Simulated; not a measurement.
### Question
Each is relaxed and computed with r²SCAN in a plane-wave PAW code. Which is the only one with a gap?
A. Nb5Si3, I4/mcm (Nb on 16l, Nb on 4c, Si on 8h, Si on 4a)
B. NbSiAs, P4/nmm (Nb on 2c, Si on 2a, As on 2c)
C. NbInO4, P2/c (Nb on 2e, In on 2f, O on 4g, O on 4g)
D. Nb2GaC, P6_3/mmc (Nb on 4f, Ga on 2d, C on 2a)

### Answer
C, NbInO4, P2/c (Nb on 2e, In on 2f, O on 4g, O on 4g). NbInO4: gap 3.77 eV (indirect); Nb2GaC: metal; Nb5Si3: metal; NbSiAs: metal. Standing as an ambient phase not checked: NbInO4, P2/c (Nb on 2e, In on 2f, O on 4g, O on 4g); Nb2GaC, P6_3/mmc (Nb on 4f, Ga on 2d, C on 2a); Nb5Si3, I4/mcm (Nb on 16l, Nb on 4c, Si on 8h, Si on 4a); NbSiAs, P4/nmm (Nb on 2c, Si on 2a, As on 2c). All cells were relaxed under the symmetry of their starts (and spin orders); stability against distortions was not tested throughout. Rows with no word on spin ran without spin polarisation. Spin–orbit coupling is left out wherever it is not named.

Potentials: the earlier of the program's two PAW sets. The files were generated under PBE; for other functionals the program regenerates the frozen cores, and for LDA and PBEsol the local potential too.
